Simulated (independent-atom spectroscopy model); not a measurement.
**X-ray reflectivity of C / Si**

Calculated: specular X-ray reflectivity by Parratt recursion with Névot-Croce roughness and Henke factors; no beam divergence or background; θ is the grazing angle of incidence, not 2θ. Photon energy 8047.8 eV; layers from the top.

```
layer  density (g/cm³)  thickness (nm)  roughness of its top (nm)
    C             2.11            10.1                       0.65
   Si             2.33       substrate                       0.64
```

| θ (°) | log₁₀ R |
| --- | --- |
| 0.1 | 0.00 |
| 0.15 | 0.00 |
| 0.2 | -0.01 |
| 0.25 | -1.04 |
| 0.3 | -1.73 |
| 0.35 | -2.04 |
| 0.4 | -2.22 |
| 0.45 | -2.40 |
| 0.5 | -2.59 |
| 0.55 | -2.83 |
| 0.6 | -3.08 |
| 0.65 | -3.34 |
| 0.7 | -3.54 |
| 0.75 | -3.66 |
| 0.8 | -3.72 |
| 0.85 | -3.79 |
| 0.9 | -3.89 |
| 0.95 | -4.03 |
| 1 | -4.22 |
| 1.05 | -4.42 |
| 1.1 | -4.61 |
| 1.15 | -4.73 |
| 1.2 | -4.78 |
| 1.25 | -4.82 |
| 1.3 | -4.88 |
| 1.35 | -4.98 |
| 1.4 | -5.13 |
| 1.45 | -5.31 |
| 1.5 | -5.50 |
| 1.55 | -5.66 |
| 1.6 | -5.75 |
| 1.65 | -5.79 |
| 1.7 | -5.83 |
| 1.75 | -5.90 |
| 1.8 | -6.02 |
| 1.85 | -6.18 |
| 1.9 | -6.37 |
| 1.95 | -6.56 |
| 2 | -6.70 |
| 2.05 | -6.78 |
| 2.1 | -6.82 |
| 2.15 | -6.87 |
| 2.2 | -6.96 |
| 2.25 | -7.09 |
| 2.3 | -7.27 |
| 2.35 | -7.48 |
| 2.4 | -7.67 |
| 2.45 | -7.80 |
| 2.5 | -7.86 |
| 2.55 | -7.91 |
| 2.6 | -7.98 |
| 2.65 | -8.09 |
| 2.7 | -8.25 |
| 2.75 | -8.45 |
| 2.8 | -8.67 |
| 2.85 | -8.86 |
| 2.9 | -8.98 |

The reflectivity stays below one half from 0.25° on. Away from its ends the grid shows no minima deeper than 0.02 in log₁₀ R, and log₁₀ R is -9.0 at 2.9°.
